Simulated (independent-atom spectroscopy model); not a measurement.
## FeNiP₂O₈: ion backscattering

Material: FeNiP₂O₈, density 3.607 g/cm³ (from a DFT-relaxed cell). Calculated for a thin film: kinematic factor at the mean atomic weight, Rutherford cross section in the laboratory frame with L'Ecuyer screening, area = atoms × cross section. Energy loss, isotope splitting and nuclear resonances are left out, resolution is ideal, and atoms about as light as the ion give no peak.

Conditions: 2 MeV ⁴He ions, scattering angle 120°.

| energy (keV) | assignment | relative intensity | kinematic factor | cross section (b/sr) |
| --- | --- | --- | --- | --- |
| 927 | O | 61.2 | 0.4635 | 0.137 |
| 1354 | P | 56.8 | 0.6770 | 0.508 |
| 1612 | Fe | 86.2 | 0.8062 | 1.54 |
| 1629 | Ni | 100.0 | 0.8147 | 1.79 |
